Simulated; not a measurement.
A starting guess for TaW:

```yaml
crystal:
  lattice:
    - [1.64337, -4.99698, 0.00000]
    - [1.64337, 4.99698, 0.00000]
    - [0.00000, 0.00000, 4.12451]
  atoms:
    - { symbol: Ta, position: [0.63900, 0.36100, 0.25000] }
    - { symbol: W, position: [0.91800, 0.08200, 0.25000] }
    - { symbol: Ta, position: [0.36100, 0.63900, 0.75000] }
    - { symbol: W, position: [0.08200, 0.91800, 0.75000] }
```

Q: What pressure and largest force component does PBEsol (plane waves, PAW) find here?

A: 12.1 GPa and 1.56 eV/Å.

Q: Cell and atoms are relaxed under the start's symmetry. What changes?

A: The volume grows by 0.2 % and the energy changes by -308 meV/atom; space group Cmcm. Structure at the end of this first relaxation, on an 11×11×8 k-mesh:
```yaml
crystal:
  lattice:
    - [1.30983, -5.50944, 0.00000]
    - [1.30983, 5.50944, 0.00000]
    - [0.00000, 0.00000, 4.70347]
  atoms:
    - { symbol: Ta, position: [0.67821, 0.32179, 0.25000] }
    - { symbol: W, position: [0.93300, 0.06700, 0.25000] }
    - { symbol: Ta, position: [0.32179, 0.67821, 0.75000] }
    - { symbol: W, position: [0.06700, 0.93300, 0.75000] }
```

The start of the workflow was typed in or built on a structure type; neither database checked (COD, Materials Project) lists it. Whether it is the stable phase at ambient conditions was not checked. Symmetry was held in the PBEsol relaxation; its stability against distortions is not shown here. The run is not spin-polarised. Its formation energy is positive at this level, so the cell may be metastable or incomplete. Spin–orbit coupling is left out wherever it is not named.

Potentials: the later of the program's two PAW sets.
